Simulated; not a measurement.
SiS$_{2}$ in space group Ibam (No. 72; S on 8j, Si on 4a) under volume change, plane-wave PAW r²SCAN+D4, shape and atoms relaxed at each volume.

```
V (Å³/atom)  E − E(relaxed) (meV/atom)  P (GPa)  gap on the k-mesh (eV)
-----------  -------------------------  -------  ----------------------
22.393                             ___      ___                     ___
23.131                             3.7     0.90                    3.03
23.869                             0.8     0.38                    3.10
24.608                             0.0     0.00                    3.17
25.346                             0.7    -0.28                    3.24
26.084                             2.5    -0.49                    3.30
26.822                             ___      ___                     ___
```

Task: Complete the blanks.

Result: 
- 26.822, E − E(relaxed) (meV/atom): 5.2
- 26.822, P (GPa): -0.63
- 26.822, gap on the k-mesh (eV): 3.35
- 22.393, E − E(relaxed) (meV/atom): 9.4
- 22.393, P (GPa): 1.58
- 22.393, gap on the k-mesh (eV): 2.95

Task: What does a third-order Birch–Murnaghan fit give for V₀, B₀ and B′?

Result: V₀ = 24.60 Å³/atom, B₀ = 11.1 GPa, B′ = 9.1.

Task: How does the gap respond to pressure near equilibrium?

Result: dE_g/d ln V ≈ 2.2 eV, so dE_g/dP = −(dE_g/d ln V)/B₀ ≈ -200 meV/GPa (for the gap sampled on this mesh).

The r²SCAN+D4 relaxation kept the symmetry of its start.

Potentials: the later of the program's two PAW sets.
